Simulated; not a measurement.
HfO2:
```cif
data_Hf2O4
_chemical_formula_sum 'Hf2 O4'
_space_group_name_H-M_alt 'P42/nmc :1'
_space_group_IT_number 137
_space_group_name_Hall 'P 4n 2n -1n'
_cell_length_a 3.60476
_cell_length_b 3.60476
_cell_length_c 5.26481
_cell_angle_alpha 90.000
_cell_angle_beta 90.000
_cell_angle_gamma 90.000
loop_
_space_group_symop_operation_xyz
  'x, y, z'
  '-y+1/2, x+1/2, z+1/2'
  '-x, -y, z'
  'y+1/2, -x+1/2, z+1/2'
  'x+1/2, -y+1/2, -z+1/2'
  '-y, -x, -z'
  '-x+1/2, y+1/2, -z+1/2'
  'y, x, -z'
  '-x+1/2, -y+1/2, -z+1/2'
  'y, -x, -z'
  'x+1/2, y+1/2, -z+1/2'
  '-y, x, -z'
  '-x, y, z'
  'y+1/2, x+1/2, z+1/2'
  'x, -y, z'
  '-y+1/2, -x+1/2, z+1/2'
loop_
_atom_site_label
_atom_site_type_symbol
_atom_site_symmetry_multiplicity
_atom_site_Wyckoff_symbol
_atom_site_fract_x
_atom_site_fract_y
_atom_site_fract_z
_atom_site_occupancy
Hf1 Hf 2 a 0.00000 0.00000 0.00000 1
O1 O 4 d 0.00000 0.50000 0.19325 1
```

Relaxed at zero pressure with plane-wave PAW PBE.

**Question.** The volume is lowered by 3 % and shape and atoms relax at that volume. What pressure results, and how do the axes share the change?

**Answer.** 5.7 GPa; a -0.7 %, b -0.7 %, c -1.5 %; the energy rises by 6 meV/atom.

**Question.** The gap sampled on the k-mesh is 4.68 eV before. And after?

**Answer.** 4.68 eV.

**Question.** Give the new structure.

**Answer.** 
Space group P4₂/nmc, origin choice 1 (No. 137); a = b = 3.5777 Å, c = 5.1843 Å, α = β = γ = 90.00°

| atom | site | symmetry | x | y | z |
|---|---|---|---|---|---|
| Hf | 2a | -4m2 | 0.0000 | 0.0000 | 0.0000 |
| O | 4d | 2mm. | 0.0000 | 0.5000 | 0.2000 |

The phase is kept; no other phase was compared at this pressure.

Space group P4_2/nmc. This is a known high-temperature phase of the composition, computed here without temperature, first at zero pressure and then compressed. The cell was relaxed with PBE under the symmetry of its start; whether a distortion lowers the energy is not shown. The run is not spin-polarised. Scalar-relativistic: spin–orbit coupling is off unless named, which matters more the heavier the elements.

Potentials: the earlier of the program's two PAW sets.
